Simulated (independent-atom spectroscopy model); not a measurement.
# X-ray reflectivity of IrO₂ / In / MgO

Calculated: specular X-ray reflectivity by Parratt recursion with Névot-Croce roughness and Henke factors; no beam divergence or background; θ is the grazing angle of incidence, not 2θ. Photon energy 8047.8 eV; layers from the top.

```
layer  density (g/cm³)  thickness (nm)  roughness of its top (nm)
 IrO₂             10.2            8.82                       0.97
   In             6.56            55.2                       0.71
  MgO             3.58       substrate                       0.43
```

(θ (°), log₁₀ R): (0.070, -0.01), (0.090, -0.02), (0.110, -0.02), (0.130, -0.02), (0.150, -0.03), (0.170, -0.03), (0.190, -0.04), (0.210, -0.04), (0.230, -0.05), (0.250, -0.06), (0.270, -0.07), (0.290, -0.08), (0.310, -0.09), (0.330, -0.12), (0.350, -0.17), (0.370, -0.24), (0.390, -0.31), (0.410, -0.42), (0.430, -0.50), (0.450, -0.65), (0.470, -0.74), (0.490, -0.94), (0.510, -1.08), (0.530, -1.24), (0.550, -1.53), (0.570, -1.62), (0.590, -1.91), (0.610, -2.22), (0.630, -2.18), (0.650, -2.57), (0.670, -2.46), (0.690, -2.36), (0.710, -2.60), (0.730, -2.37), (0.750, -2.31), (0.770, -2.53), (0.790, -2.42), (0.810, -2.36), (0.830, -2.60), (0.850, -2.62), (0.870, -2.53), (0.890, -2.77), (0.910, -2.98), (0.930, -2.83), (0.950, -3.03), (0.970, -3.51), (0.990, -3.31), (1.010, -3.40), (1.030, -4.26), (1.050, -3.91), (1.070, -3.84), (1.090, -5.08), (1.110, -4.04), (1.130, -3.87), (1.150, -4.58), (1.170, -4.00), (1.190, -3.71), (1.210, -4.08), (1.230, -4.19), (1.250, -3.74)

The reflectivity stays below one half from 0.39° on. Away from its ends the grid shows 11 minima deeper than 0.02 in log₁₀ R, and log₁₀ R is -3.7 at 1.25°. Above the critical angle this step would barely resolve the fastest fringes.
